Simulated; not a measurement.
Problem. Name crystals whose computed values (the unnamed program at the r²SCAN level (PAW)) fall in these windows: gap (eV) 0.72 to 1.0; electron conductivity mass (mₑ) 1.5 to 1.9; B₀ by P(V) fit (GPa) 160 to 220.

Solution. 

```
crystal                gap (eV)  electron conductivity mass (mₑ)  B₀ by P(V) fit (GPa)
---------------------  --------  -------------------------------  --------------------
CoO, nearly rock salt      0.86                              1.6                   198
```
Others may fit too.

Spin orders computed, not proven ground states: CoO, nearly rock salt antiferromagnetic. The cell was relaxed under the symmetry of its start. No Hubbard U is applied.

Potentials: the earlier of the program's two PAW sets. The files were generated under PBE; for other functionals the program regenerates the frozen cores, and for LDA and PBEsol the local potential too.
